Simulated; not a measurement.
# NaAl2N2 and its competing phases

The calculation used an electronic-structure code, DFT PBE, scalar-relativistic, plane waves, PAW. All cells share a 420 eV cutoff and Γ-centred k meshes spaced at most about 0.3 Å⁻¹ (about 0.25 or finer for metals, 2π included). No spin polarisation.

The zero of energy is the elements' standard structures at the same level (N₂ as a molecule); no fitted shifts are applied.

All energies are static (0 K, no zero-point motion).

The competitors are the elements and 3 reference phases of this chemical system (from databases or known types: AlN, Na2Al, Na3N), relaxed at the same level; other known phases may be missing.

The candidate was reached from: 3-connected net, two elements alternating, guests in its cages.

```cif
data_structure
_symmetry_space_group_name_H-M 'I4_1md'
_symmetry_Int_Tables_number 109
_cell_length_a 6.8849
_cell_length_b 6.8849
_cell_length_c 7.8830
_cell_angle_alpha 90.000
_cell_angle_beta 90.000
_cell_angle_gamma 90.000
_cell_volume 373.67
loop_
_atom_site_label
_atom_site_type_symbol
_atom_site_symmetry_multiplicity
_atom_site_Wyckoff_symbol
_atom_site_fract_x
_atom_site_fract_y
_atom_site_fract_z
_atom_site_occupancy
Na1 Na 4 a 0.00000 0.00000 0.16507 1
Al1 Al 8 b 0.50000 0.31932 0.29495 1
N1 N 8 b 0.50000 0.80182 0.49752 1
```

Question: Where does it stand against these competitors?

Answer: Not stable. Its formation energy is -0.450 eV/atom. The lowest competing mixture at this composition is this:

```
phase       space group             source  share of atoms  ΔE_f (eV/atom)
   Na                 -            element          0.2000         -0.0014
  AlN  P6_3mc (No. 186)  Materials Project          0.8000          -1.368
```

The lowest database cell of Na (-0.0014) lies slightly below the reference, hence the non-zero entry.

The mixture lies at -1.095 eV/atom, and the candidate lies 0.65 eV/atom above it. The candidate matches no cell in the subsets of the Crystallography Open Database and the Materials Project at hand. A phase this far over the hull is unlikely to be made.
